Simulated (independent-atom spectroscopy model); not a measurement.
## X-ray reflectivity of TiN / Si

Simulated: specular X-ray reflectivity by Parratt recursion with Névot-Croce roughness and Henke factors; no beam divergence or background; θ is the grazing angle of incidence, not 2θ. Photon energy 8047.8 eV; layers from the top.

```tsv
layer	density (g/cm³)	thickness (nm)	roughness of its top (nm)
TiN	4.88	4.4	0.12
Si	2.33	substrate	0.77
```

(θ (°), log₁₀ R): (0.100, -0.02), (0.150, -0.03), (0.200, -0.06), (0.250, -0.47), (0.300, -0.77), (0.350, -0.99), (0.400, -1.18), (0.450, -1.37), (0.500, -1.55), (0.550, -1.72), (0.600, -1.90), (0.650, -2.09), (0.700, -2.28), (0.750, -2.48), (0.800, -2.69), (0.850, -2.90), (0.900, -3.11), (0.950, -3.30), (1.000, -3.46), (1.050, -3.56), (1.100, -3.61), (1.150, -3.63), (1.200, -3.64), (1.250, -3.65), (1.300, -3.66), (1.350, -3.69), (1.400, -3.73), (1.450, -3.78), (1.500, -3.83), (1.550, -3.90), (1.600, -3.97), (1.650, -4.05), (1.700, -4.12), (1.750, -4.20), (1.800, -4.28), (1.850, -4.35), (1.900, -4.41), (1.950, -4.46), (2.000, -4.51), (2.050, -4.56)

The reflectivity stays below one half from 0.25° on. Away from its ends the grid shows no minima deeper than 0.02 in log₁₀ R, and log₁₀ R is -4.6 at 2.05°.
